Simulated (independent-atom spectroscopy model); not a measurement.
## X-ray reflectivity of GaP / Al₂O₃

Model calculation of the specular X-ray reflectivity by Parratt recursion with Névot-Croce roughness and Henke factors; no beam divergence or background; θ is the grazing angle of incidence, not 2θ. Photon energy 6930.3 eV; layers from the top.

```csv
layer,density (g/cm³),thickness (nm),roughness of its top (nm)
GaP,3.78,37.5,0.48
Al₂O₃,3.95,substrate,0.43
```

(θ (°), log₁₀ R): (0.080, -0.01), (0.110, -0.01), (0.140, -0.02), (0.170, -0.02), (0.200, -0.03), (0.230, -0.03), (0.260, -0.05), (0.290, -0.08), (0.320, -0.51), (0.350, -0.75), (0.380, -1.29), (0.410, -1.21), (0.440, -1.59), (0.470, -1.84), (0.500, -1.75), (0.530, -1.91), (0.560, -2.25), (0.590, -2.26), (0.620, -2.21), (0.650, -2.38), (0.680, -2.66), (0.710, -2.65), (0.740, -2.58), (0.770, -2.72), (0.800, -2.99), (0.830, -3.01), (0.860, -2.91), (0.890, -2.99), (0.920, -3.24), (0.950, -3.34), (0.980, -3.22), (1.010, -3.23), (1.040, -3.43), (1.070, -3.62), (1.100, -3.53), (1.130, -3.47), (1.160, -3.60), (1.190, -3.84), (1.220, -3.84), (1.250, -3.72), (1.280, -3.77), (1.310, -3.99), (1.340, -4.12), (1.370, -3.99), (1.400, -3.95), (1.430, -4.11), (1.460, -4.33), (1.490, -4.28), (1.520, -4.17), (1.550, -4.23)

The reflectivity stays below one half from 0.32° on. Away from its ends the grid shows 10 minima deeper than 0.02 in log₁₀ R, and log₁₀ R is -4.2 at 1.55°.
